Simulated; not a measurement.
Input:

Input:
```yaml
crystal:
  lattice:
    - [3.7574022867, 3.1323223711, 0.0]
    - [-3.7574022867, 3.1323223711, 0.0]
    - [-3.0596247073, 0.0, 5.5518093661]
  atoms:
    - { symbol: Ge, position: [0.8067863448, 0.435434344, 0.0788572525] }
    - { symbol: Ge, position: [0.435434344, 0.8067863448, 0.9211427475] }
    - { symbol: As, position: [0.1918916826, 0.5624224054, 0.4149998368] }
    - { symbol: As, position: [0.5624224054, 0.1918916826, 0.5850001632] }
    - { symbol: Au, position: [0.5004823541, 0.0030028691, 0.246895525] }
    - { symbol: Au, position: [0.0030028691, 0.5004823541, 0.753104475] }
kpoints:
  mp_grid: { grid: [6, 6, 5] }
  band_path:
    path:
      - [[0.0, 0.0, 0.0], [0.4765063672, 0.4765063672, 0.0]]  # Γ-C
      - [[-0.4765063672, 0.5234936328, 0.0], [-0.5, 0.5, 0.0], [0.0, 0.0, 0.0], [-0.5, 0.5, 0.5], [-0.3469035976, 0.6530964024, 0.5]]  # C_2-Y_2-Γ-M_2-D
      - [[0.3469035976, 0.3469035976, 0.5], [0.0, 0.0, 0.5], [0.0, 0.0, 0.0]]  # D_2-A-Γ
      - [[0.0, 0.5, 0.5], [0.0, 0.0, 0.0], [0.0, 0.5, 0.0]]  # L_2-Γ-V_2
      - [VBM, CBM]
    npoints: 12
hamiltonian:
  xc: r2scan
  pseudopotentials: { kind: paw }
scf:
  n_extra_bands: 12
  convergence: { dr2_threshold: 0.0000000001 }
  occupations: { method: fixed }
checkpoint: { write: static.run }
output:
  forces: true
  stress: true
  eigenvalues: true
  cutoff_correction: 700 eV
  dos:
    e_range: [-15.0, 12.0]
    de: 0.05
    nscf_kmesh: { grid: [9, 9, 8] }
    projected: { site_lists: { cell: [As, Au, Ge] } }
```

Output (shortened):

```
Pseudopotential: Ge, paw, valence charge 14
Pseudopotential: As, paw, valence charge 15
Pseudopotential: Au, paw, valence charge 19
Functional definition: r2SCAN
Crystal: 6 atoms, lattice volume = 130.683 Å³
Basis set: ecut = 500 eV, 3315 PW (Γ), exchange–correlation on 144×144×192 points (64 copies of the dense FFT grid, shifted against one another)
Bands: 60, of which v1, the nominal top of the filled ones, is band 48 counted from 1 (47 counted from 0)
Symmetry: 2 space group operations
Space group: C2 (ITA 5), of the structure as read, at distance tolerance 5.1e-5 Å
k-points: 55 of 180 (time reversal used)
SCF iter   1: F=—  HF=-44662.522565 eV  |F-HF|=—  |Δ(HF+E_count)|=         —  Δρ=7.33e-3  dr2=5.91e-2  dr2_τ=4.93e-2  ethr=1.77e-3  ⟨swp⟩=5.0  Hψ=9859  notcnv=0  defer=549
preconditioner: auto → Resta (q_TF=auto, 2.592 Å⁻¹)
SCF iter   2: F=—  HF=-44662.555522 eV  |F-HF|=—  |Δ(HF+E_count)|=   3.30e-2  Δρ=3.20e-3  dr2=6.48e-3  dr2_τ=2.18e-3  ethr=6.16e-5  ⟨swp⟩=2.0  Hψ=6104  notcnv=0  defer=549
SCF iter   3: F=—  HF=-44662.557391 eV  |F-HF|=—  |Δ(HF+E_count)|=   1.87e-3  Δρ=1.76e-3  dr2=2.21e-3  dr2_τ=9.39e-5  ethr=6.75e-6  ⟨swp⟩=2.0  Hψ=3113  notcnv=0  defer=550
SCF iter   4: F=—  HF=-44662.557960 eV  |F-HF|=—  |Δ(HF+E_count)|=   5.70e-4  Δρ=1.73e-4  dr2=4.49e-5  dr2_τ=2.58e-6  ethr=2.30e-6  ⟨swp⟩=2.0  Hψ=4165  notcnv=0  defer=550
SCF iter   5: F=—  HF=-44662.557962 eV  |F-HF|=—  |Δ(HF+E_count)|=   1.52e-6  Δρ=9.70e-5  dr2=1.05e-5  dr2_τ=1.50e-6  ethr=4.67e-8  ⟨swp⟩=2.0  Hψ=5643  notcnv=0  defer=309
SCF iter   6: F=—  HF=-44662.557963 eV  |F-HF|=—  |Δ(HF+E_count)|=   1.00e-6  Δρ=3.05e-5  dr2=1.28e-6  dr2_τ=3.79e-8  ethr=1.10e-8  ⟨swp⟩=2.0  Hψ=5203  notcnv=0  defer=299
SCF iter   7: F=—  HF=-44662.557966 eV  |F-HF|=—  |Δ(HF+E_count)|=   3.14e-6  Δρ=8.35e-6  dr2=1.01e-7  dr2_τ=2.80e-9  ethr=1.33e-9  ⟨swp⟩=2.0  Hψ=5203  notcnv=0  defer=297
SCF iter   8: F=—  HF=-44662.557966 eV  |F-HF|=—  |Δ(HF+E_count)|=   2.20e-8  Δρ=2.55e-6  dr2=8.57e-9  dr2_τ=7.58e-10  ethr=1.06e-10  ⟨swp⟩=2.0  Hψ=4653  notcnv=0  defer=297
SCF iter  10: F=-44662.557966 eV  HF=-44662.557966 eV  |F-HF|=2.18e-11  |Δ(HF+E_count)|=  4.37e-10  Δρ=1.67e-7  dr2=3.67e-11  dr2_τ=3.21e-12  ethr=1.00e-12  ⟨swp⟩=11.5  Hψ=16735  notcnv=0
SCF 1 converged in 10 iterations: F = -44662.557966 eV  dr2 = 3.67e-11
NSCF: frozen V_eff on 68 k-points
NSCF: frozen V_eff on 68 k-points
NSCF: frozen V_eff on 68 k-points
NSCF: frozen V_eff on 68 k-points
NSCF: frozen V_eff on 68 k-points
NSCF: frozen V_eff on 68 k-points
NSCF: frozen V_eff on 31 k-points
NSCF: frozen V_eff on 68 k-points
NSCF: frozen V_eff on 9 k-points
NSCF: frozen V_eff on 25 k-points
NSCF: frozen V_eff on 30 k-points
NSCF: frozen V_eff on 22 k-points
NSCF: frozen V_eff on 21 k-points
NSCF: frozen V_eff on 10 k-points
NSCF: frozen V_eff on 20 k-points
NSCF: frozen V_eff on 13 k-points
NSCF: frozen V_eff on 12 k-points
NSCF: frozen V_eff on 24 k-points
NSCF: frozen V_eff on 17 k-points
NSCF: frozen V_eff on 21 k-points
NSCF: frozen V_eff on 12 k-points
NSCF: frozen V_eff on 3 k-points
NSCF: frozen V_eff on 125 k-points
NSCF: frozen V_eff on 185 k-points
SCF converged after 10 iterations
Free energy (F): -44662.557966 eV
Harris-Foulkes:  -44662.557966 eV  (|F-HF|=2.18e-11)
Internal energy: -44662.557966 eV  (E = F + TS)
E sigma→0 (E₀):  -44662.557966 eV
Estimated correction to a cutoff of 700 eV: -0.007247 eV
Fermi energy:    11.063688 eV
--- Per-component energies (eV) ---
  E_band       = -1520.432964
  E_kinetic    = 1635.796150
  E_local      = -13141.224421  (includes V_loc(G=0)·N_el)
  E_nonlocal   = -354.313046
  E_hartree    = 6078.974248
  E_xc         = -723.583202
  E_vxc        = -920.754354  (∫ρ·V_xc dr)
  E_paw        = -27222.859943  (= ΣΔE_a)
  E_vpaw       = -957.292632  (= ΣTr[D̂ρ^β])
  E_aug_tail   = 0.001516  (compensation charges beyond the density's cutoff)
  E_vtau       = 59.405281  (kinetic-family band-sum trace: ∫τ·v_τ [+ j·A + Jᵃ·Aᵃ] dr)
  E_ewald      = -10929.910274
  E_core_change = -5.438994  (= ΣΔE_core)
  E_smearing   =  0.000000  (= −TS)
  E_closure    =  0.000000  (closes the sum)
  Σ components = -44662.557966   (vs F -44662.557966, Δ=0.00e0)
  [band-id]    e_kinetic+e_local+e_nonlocal+2·e_hartree+e_vxc+e_vpaw+e_augmentation_tail+e_vtau = -1520.433009   (vs E_band -1520.432964, Δ=-4.50e-5)
--- Forces (eV/Å), atoms counted from 1 ---
  atom   1  Ge    -0.00017686    -0.00012050     0.00137251
  atom   2  Ge     0.00017686    -0.00012050    -0.00137251
  atom   3  As    -0.00019725     0.00037037    -0.00031893
  atom   4  As     0.00019725     0.00037037     0.00031893
  atom   5  Au    -0.00019491    -0.00025031     0.00068599
  atom   6  Au     0.00019491    -0.00025031    -0.00068599
  max |Σ_I F_I| component: 8.87e-7 eV/Å
--- Stress (GPa, compression-positive) ---
       -0.003339       0.000000      -0.001278
        0.000000      -0.003855       0.000000
       -0.001278       0.000000      -0.003671
  P = ⅓ Tr σ = -0.0036 GPa (-0.036 kbar)
--- Band table (eV; the first three rows and the last of 55) ---
  k-point 0: bands = ["-97.1801", "-97.1800", "-48.1391", "-48.1389", "-48.1194", "-48.1183", "-47.7426", "-47.7363", "-25.5372", "-25.4698", "-25.4685", "-25.4257", "-25.4251", "-25.4159", "-25.4068", "-25.4056", "-25.4018", "-25.4004", "-13.9636", …
  k-point 1: bands = ["-97.1801", "-97.1800", "-48.1391", "-48.1389", "-48.1193", "-48.1184", "-47.7420", "-47.7369", "-25.5372", "-25.4698", "-25.4685", "-25.4257", "-25.4251", "-25.4159", "-25.4068", "-25.4056", "-25.4018", "-25.4004", "-13.9635", …
  k-point 2: bands = ["-97.1801", "-97.1800", "-48.1390", "-48.1390", "-48.1190", "-48.1187", "-47.7405", "-47.7384", "-25.5372", "-25.4698", "-25.4686", "-25.4257", "-25.4251", "-25.4159", "-25.4068", "-25.4056", "-25.4018", "-25.4004", "-13.9634", …
  k-point 54: bands = ["-97.1801", "-97.1800", "-48.1391", "-48.1390", "-48.1190", "-48.1188", "-47.7405", "-47.7385", "-25.5367", "-25.4697", "-25.4686", "-25.4260", "-25.4253", "-25.4158", "-25.4064", "-25.4049", "-25.4028", "-25.4006", "-13.9618", …
```

Cost: roughly 9 core-minutes on shared cores.

The first step of the workflow began from a Materials Project structure, measured or hypothetical; the Crystallography Open Database copy checked does not list it. With Ge and As taken as one species the cell has the higher symmetry C2/c, so it may be an ordered model of a mixed-site phase. Its standing as an ambient phase is unchecked. Symmetry was held in the r²SCAN relaxation; its stability against distortions is not shown here. Spin–orbit coupling is left out wherever it is not named.

Potentials: the later of the program's two PAW sets.

The program is a plane-wave DFT code.
